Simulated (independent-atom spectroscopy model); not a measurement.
**Angle-resolved photoemission from 3 nm PbS on InP**

Calculated: angle-resolved photoelectron peak ratio of a uniform film on a substrate, with effective attenuation lengths from TPP-2M inelastic mean free paths (nominal band gaps) corrected for elastic scattering by the single-scattering albedo, Dirac-Hartree-Slater cross sections, magic-angle geometry in the dipole approximation. Angles are from the surface normal. Film PbS (6.94 g/cm³) on InP (4.81 g/cm³), photon energy 1253.6 eV, peaks Pb 4f7/2 (film) and In 3d5/2 (substrate).

Attenuation lengths: 1.95 nm for the film peak in the film, 1.53 nm for the substrate peak in the film and 1.61 nm in the substrate.

The ratio is R = R∞·[1 − exp(−d/(L_f cos θ))]/exp(−d/(L_s cos θ)), with L_f and L_s the first two lengths and R∞ = 1.047 the ratio of the bulk signals, which holds the third.

| emission angle (°) | film/substrate ratio |
| --- | --- |
| 0 | 5.87 |
| 10 | 6.09 |
| 20 | 6.83 |
| 30 | 8.42 |
| 40 | 11.8 |
| 45 | 15.0 |
| 50 | 20.3 |
| 55 | 30.1 |
